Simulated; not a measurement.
Given:

Starting cell, TiC (rock salt):

```yaml
crystal:
  lattice:
    - [0.00000, 4.33294, 4.33294]
    - [2.16647, 0.00000, 2.16647]
    - [2.16647, 2.16647, 0.00000]
  atoms:
    - { symbol: Ti, position: [0.00000, 0.00000, 0.00000] }
    - { symbol: Ti, position: [0.50000, 0.00000, 0.00000] }
    - { symbol: C, position: [0.25000, 0.50000, 0.50000] }
    - { symbol: C, position: [0.75000, 0.50000, 0.50000] }
```

The atoms are displaced by Q × the pattern below (from a DFPT mode at L = (0.5, 0.0, 0.0), largest move 1; Q in Å), at fixed cell. (q is in reciprocal vectors of the primitive cell; the cell shown is doubled to hold the pattern.)

```json
[
 {"atom": "C3", "x": "-0.577", "y": "0.577", "z": "0.577"},
 {"atom": "C4", "x": "0.577", "y": "-0.577", "z": "-0.577"}
]
```

Atoms not listed stay in place.

The numbers are results of PBE (plane waves to 420 eV, PAW, scalar-relativistic), not measurements. k mesh 9×18×18 (Γ-centred), Fermi-Dirac smearing 0.05 eV. E stands for the smeared free energy. With partly filled bands, energies and forces of such displacements shift with the k mesh and the smearing. The relaxation of TiC began in Pnma and ended in this group. TiC is run without spin polarisation. TiC was relaxed with its symmetry unable to fall. ΔE is measured from the undisplaced structure.

The scan covers Q from -0.180 to 0.180 Å in 13 points.

Task: Which space group does the distorted structure have?

Result: R-3m (No. 166), lowered from Fm-3m.

Task: What is the energy change at Q = 0.180 Å?

Result: 727 meV/cell.

Task: What harmonic wavenumber does the curvature at Q = 0 give?

Result: 717 cm⁻¹.

(A displaced cell: forces are minus the slopes of the energy, force constants its curvatures, and phonons follow from these.)
